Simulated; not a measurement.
The relaxed structure here is a generated cell of Hf: the first start was made by a random draw of sites in a space group, and the end was not matched to a known phase here, so it may be hypothetical. Known forms of Hf include space group No. 194.

One stationary structure of Hf. Space group Pm-3m (No. 221). Method: PBEsol (plane waves to 420 eV, PAW, scalar-relativistic).

```cif
data_Hf3
_chemical_formula_sum 'Hf3'
_space_group_name_H-M_alt 'Pm-3m'
_space_group_IT_number 221
_space_group_name_Hall '-P 4 2 3'
_cell_length_a 4.20120
_cell_length_b 4.20120
_cell_length_c 4.20120
_cell_angle_alpha 90.000
_cell_angle_beta 90.000
_cell_angle_gamma 90.000
loop_
_atom_site_label
_atom_site_type_symbol
_atom_site_symmetry_multiplicity
_atom_site_Wyckoff_symbol
_atom_site_fract_x
_atom_site_fract_y
_atom_site_fract_z
_atom_site_occupancy
Hf1 Hf 3 d 0.00000 0.00000 0.50000 1
```

* **Volume per atom**: 24.72 Å³
* **Band gap**: no gap (metallic)
* **Density of states at the Fermi level**: about 1.1 states/eV/atom (0.05 eV Fermi–Dirac broadening, 11×11×11 k-mesh)
* **Shortest distances**: Hf–Hf 2.97 Å
* **k-mesh**: 11×11×11

Band energies at high-symmetry points (eV from the Fermi level; labels of this space group; no spin-orbit coupling), from −5 eV up to 2.7 eV:

```
point                                                           energies
-----  -----------------------------------------------------------------
Γ                                    -3.51 -1.87 -1.87 -1.52 -1.52 -1.52
X      -4.56 -3.01 -2.02 -1.00 -0.07 -0.07 0.29 1.14 1.14 1.99 2.29 2.47
M           -2.42 -2.42 -1.75 -1.15 -0.19 -0.05 0.09 0.09 1.38 1.38 2.50
R             -2.92 -2.92 -2.92 -2.64 1.24 1.24 1.24 1.63 1.99 1.99 1.99
```

No spin polarisation in the result.

The run could not lose the symmetry of its start, so the end can be a saddle point.

All atoms sit on sites fixed by symmetry, so only the cell could relax.
